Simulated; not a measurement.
Relaxed SnSe (rock salt):

```
CELL_PARAMETERS angstrom
      0.00000     6.06088     6.06088
      3.03044     0.00000     3.03044
      3.03044     3.03044     0.00000
ATOMIC_POSITIONS crystal
  Sn 0.25000 0.50000 0.50000
  Sn 0.75000 0.50000 0.50000
  Se 0.00000 0.00000 0.00000
  Se 0.50000 0.00000 0.00000
```

A phonon eigenvector at L = (0.5, 0.0, 0.0) is frozen into this cell: atom i moves by Q times the vector below, so Q is the largest atomic displacement, in Å. The cell is held. It is one choice among 2 degenerate patterns. (q is in reciprocal vectors of the primitive cell; the cell shown is doubled to hold the pattern.)

| atom | x | y | z |
|---|---|---|---|
| Se3 | 0.285 | -0.520 | 0.805 |
| Se4 | -0.285 | 0.520 | -0.805 |

Atoms not listed stay in place.

Calculation: PBE (plane waves to 420 eV, PAW, scalar-relativistic). k mesh 9×9×9 (Γ-centred), Fermi-Dirac smearing 0.05 eV. E stands for the smeared free energy. With partly filled bands, energies and forces of such displacements shift with the k mesh and the smearing. At this level the bands of SnSe touch or barely overlap. SnSe was relaxed with its symmetry unable to fall, and this rock-salt cell is a saddle, not a minimum: it has imaginary phonons at Γ (about 30i cm⁻¹), though the mode scanned here is stable. The relaxation of SnSe began in P3_121 and ended in this group. This is one of several known forms of SnSe; the measured ambient cells at hand have space group No. 62. ΔE is measured from the undisplaced structure. The last digit holds for this mesh only.

| Q (Å) | ΔE (meV/cell) |
|---|---|
| -0.1000 | 40.40 |
| -0.0833 | 28.05 |
| -0.0667 | 17.95 |
| -0.0500 | withheld |
| -0.0333 | 4.49 |
| -0.0167 | 1.12 |
| 0.0000 | 0.00 |
| 0.0167 | 1.12 |
| 0.0333 | 4.49 |
| 0.0500 | withheld |
| 0.0667 | 17.95 |
| 0.0833 | 28.05 |
| 0.1000 | 40.40 |

Fit an even polynomial form (powers 2, 4) to the given rows and predict ΔE at Q = 0.0500.

Least squares on the 11 given rows: ΔE = (4038)·Q² + (237.9)·Q⁴, in meV/cell with Q in Å; root-mean-square residual 0.013 meV/cell. At 0.0500 the fit gives 10.10 meV/cell; the calculation gives 10.09 meV/cell, so the interpolation is off by 0.01 (+0.1 %). The quadratic term alone would give 10.10 meV/cell.

(For displaced atoms, the force is minus the slope of the energy, and its curvature is a force constant, which sets phonon frequencies.)
